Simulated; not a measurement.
MgO:
```xyz
2
Lattice="0.0000 2.1075 2.1075 2.1075 0.0000 2.1075 2.1075 2.1075 0.0000" Properties=species:S:1:pos:R:3 pbc="T T T"
Mg     0.0000     0.0000     0.0000
O      2.1075     2.1075     2.1075
```

Tensor components refer to the Cartesian frame of this cell.

Q: Give the high-frequency dielectric tensor and the Born effective charge tensors of the independent atoms from DFPT, plane-wave PAW PBEsol.

A: 
ε∞:
```
3.24  0.00  0.00
0.00  3.24  0.00
0.00  0.00  3.24
```
Z* of atom 1 (Mg), rows: field, columns: displacement, in e:
```
1.98  0.00  0.00
0.00  1.98  0.00
0.00  0.00  1.98
```
Z* of atom 2 (O), rows: field, columns: displacement, in e:
```
-1.98   0.00   0.00
 0.00  -1.98   0.00
 0.00   0.00  -1.98
```

Space group Fm-3m (rock salt). The cell was relaxed with PBEsol under the symmetry of its start; phonons on a q-mesh show no instability. The volume moved by -16 % from the start of the relaxation.

Potentials: the earlier of the program's two PAW sets. The files were generated under PBE; for other functionals the program regenerates the frozen cores, and for LDA and PBEsol the local potential too.
